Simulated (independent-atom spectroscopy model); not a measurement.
# Ion backscattering of Be₄AlFe

Material: Be₄AlFe, density 3.709 g/cm³ (from a DFT-relaxed cell). Calculated for a thin film: kinematic factor at the mean atomic weight, Rutherford cross section in the laboratory frame with L'Ecuyer screening, area = atoms × cross section. Energy loss, isotope splitting and nuclear resonances are left out, resolution is ideal, and atoms about as light as the ion give no peak.

Input settings:

```yaml
task: "rbs"
elements: ["Be", "Al", "Fe"]
counts: [4, 1, 1]
density: 3.709   # g/cm^3
ion: "He"
ion_energy: 2.0   # MeV
scattering_angle: 170   # deg
```

Conditions: 2 MeV ⁴He ions, scattering angle 170°.

```csv
energy (keV),assignment,relative intensity,kinematic factor,cross section (b/sr)
300,Be,6.2,0.1502,0.0136
1105,Al,24.2,0.5525,0.212
1504,Fe,100.0,0.7520,0.877
```
